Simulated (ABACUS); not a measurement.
Band structure of ZnS (P6_3mc, 16 atoms in the cell; from Materials Project mp-561118).

```
CELL_PARAMETERS angstrom
      3.80839     0.00000     0.00000
     -1.90420     3.29816     0.00000
      0.00000     0.00000    24.89096
ATOMIC_POSITIONS crystal
  Zn 0.33333 0.66667 0.74991
  Zn 0.66667 0.33333 0.24991
  Zn 0.33333 0.66667 0.12479
  Zn 0.66667 0.33333 0.62479
  Zn 0.00000 0.00000 0.00004
  Zn 0.00000 0.00000 0.50004
  Zn 0.66667 0.33333 0.87532
  Zn 0.33333 0.66667 0.37532
  S  0.00000 0.00000 0.59371
  S  0.00000 0.00000 0.09371
  S  0.66667 0.33333 0.96899
  S  0.33333 0.66667 0.46899
  S  0.33333 0.66667 0.21850
  S  0.66667 0.33333 0.71850
  S  0.66667 0.33333 0.34393
  S  0.33333 0.66667 0.84393
```

All values come from this method and carry its errors: ABACUS with LDA (PW92), numerical atomic orbitals TZDP (confined pseudo-atomic orbitals with Gaussian additions; energy shift 0.01 Ry), PseudoDojo 0.4 standard norm-conserving LDA (tails mended) pseudopotentials.

Settings: basis = TZDP numerical atomic orbitals, energy shift 0.01 Ry; KPT = MP 5 5 1 0 0 0; basis_type = lcao; dft_functional = PWLDA; ecutwfc = 100 Ry; smearing_method = fixed; potentials = PseudoDojo 0.4 standard norm-conserving LDA (tails mended); symmetry = 1; symmetry_prec = 1e-05; nbands = 110; ks_solver = scalapack_gvx; scf_nmax = 100; scf_thr = 1.0e-07; mixing_type = broyden.

The atom-centred basis is finite, which shifts total energies, pressures and forces against plane waves. The structure comes from a collection of computed structures, made at another level of theory; the collection holds predicted forms beside known ones.

Task: Predict the gap along the standard path and the places of the band edges.

Result: The gap along the path is 2.12 eV, direct at Γ to within 0.01 eV.

Points are given in units of this cell's reciprocal vectors. Levels in eV from the top of the valence band on the path, bands 101 to 105:
```json
[
 {"point": "Γ (0 0 0)", "101": "-0.14", "102": "-0.02", "103": "0.00", "104": "0.00", "105": "2.12"},
 {"point": "M (0.5 0 0)", "101": "-1.15", "102": "-1.14", "103": "-1.06", "104": "-0.90", "105": "3.27"},
 {"point": "K (0.333 0.333 0)", "101": "-1.70", "102": "-1.67", "103": "-1.58", "104": "-1.58", "105": "4.35"},
 {"point": "A (0 0 0.5)", "101": "-0.04", "102": "-0.04", "103": "-0.04", "104": "-0.04", "105": "2.43"},
 {"point": "L (0.5 0 0.5)", "101": "-1.17", "102": "-1.17", "103": "-0.97", "104": "-0.97", "105": "3.39"},
 {"point": "H (0.333 0.333 0.5)", "101": "-1.74", "102": "-1.74", "103": "-1.52", "104": "-1.52", "105": "4.38"}
]
```

Higher empty bands are left out: an atom-centred basis made for the valence describes them poorly.

The atomic orbitals were generated for these runs; they are not ABACUS's published sets and were checked against plane waves on a few crystals only.

“Tails mended”: in these copies of the files the far tail of each local potential was reset to the Coulomb form.
